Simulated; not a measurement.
According to DFT-r²SCAN with PAW potentials, Ta2Se in the tetragonal phase (P4/nmm; Ta on 2c, Ta on 2c, Se on 2c) relaxes to a = 3.377 Å, c = 10.250 Å. Its formation energy from the elements is -0.53 eV/atom, with no fitted shifts.

Electronic character: metallic (no gap).

The workflow started from a Materials Project entry (that database holds measured and hypothetical structures alike); the Crystallography Open Database files this formula in space group No. 129, but the cells were not matched. Whether it is the stable phase at ambient conditions was not checked. Symmetry was held in the r²SCAN relaxation; whether a distortion lowers the energy is not shown. No spin polarisation was allowed. A crystal of weakly bound layers computed without a dispersion correction: the cell and the soft elastic constants depend strongly on that. The references are the lowest solids computed at this level, not always the standard phases. Spin–orbit coupling is left out wherever it is not named.

Potentials: the later of the program's two PAW sets.
